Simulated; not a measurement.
Field gradients of Li₂ThN₂ from run to run

Cell of run 1: a COD entry, taken as it stands.

Space group P-3 (No. 147); a = 6.3980, c = 5.5470 Å, γ = 120.00°.

```csv
site,Wyckoff,site symmetry,x,y,z
Li,6g,1,0.3500,0.0300,0.6300
Th7,1a,-3..,0.0000,0.0000,0.0000
Th8,2d,3..,0.3333,0.6667,0.0200
N,6g,1,0.3400,0.0100,0.2700
```

One atom of each set is listed.

Relaxed positions (PBE, cell held):

Li (0.3677, 0.0570, 0.5899)
Th7 (0.0000, 0.0000, 0.0000)
Th8 (0.3333, 0.6667, 0.9718)
N (0.3302, 0.9884, 0.2275)

All runs are DFT with the program (plane waves and PAW, scalar-relativistic unless spin–orbit coupling is named, Γ-centred meshes, Fermi–Dirac smearing where given) in this cell.

Run 1: PBE, atoms as given; 420 eV, 5×5×5 k-points, smearing 0.02 eV.
Run 2: PBE, atoms relaxed; 420 eV, 5×5×5 k-points, smearing 0.02 eV.
Run 3: r2SCAN, at the relaxed atoms; 500 eV, 5×5×5 k-points, smearing 0.02 eV.

```json
{"run": "1", "Li V_zz (η)": "-0.13 (0.74)", "Th7 V_zz (η)": "9.12 (0.00)", "Th8 V_zz (η)": "10.91 (0.00)", "N V_zz (η)": "0.26 (0.30)"}
{"run": "2", "Li V_zz (η)": "?", "Th7 V_zz (η)": "?", "Th8 V_zz (η)": "?", "N V_zz (η)": "?"}
{"run": "3", "Li V_zz (η)": "0.26 (0.98)", "Th7 V_zz (η)": "32.2 (0.00)", "Th8 V_zz (η)": "35.0 (0.00)", "N V_zz (η)": "-1.15 (0.45)"}
```

V_zz in 10²¹ V/m².

Question: Estimate the row of run 2.

Answer: Li: 0.25 (0.99); Th7: 32.9 (0.00); Th8: 35.2 (0.00); N: -1.13 (0.54). It lies nearest to run 3, from whose tensors on these sites it differs by 0.68 at most (largest principal value of the difference, on Th7). Taken one at a time, the positions of the atoms (as given or relaxed) move the tensors on these sites by up to 24.26 (largest principal value of the change, on Th8), the functional (r2SCAN with its higher cutoff) by 0.68 (Th7). On some sites the largest principal value moves to another axis from run to run, and the sign of V_zz can flip with it.

Leaving out spin–orbit coupling shifts gradients on Th by tens of per cent. With these PAW files V_zz is typically within 2 to 3 % of all-electron values, but misses above 10 % occur on Li. The database positions were far from equilibrium, so the relaxed structure may not be the compound's real one. In run 1 the atoms aren't at the calculated equilibrium (largest force 3.1 eV/Å). Run 1: The database positions are far from the calculated equilibrium, so these values describe the entry as written and may be far from the real compound's.

Cost: 3 timed runs behind this (inputs of 15 atoms) needed 22 s to 1.7 min of wall time each, on one thread of AMD EPYC 7R43 (Zen 3). Launch command: `dft run input.yaml --threads 1 --pin off --max-ram 3072MiB --backend cpu --events-out ev --progress --plain --runs-dir out`. The hosts were shared with other jobs. The program was a development build.
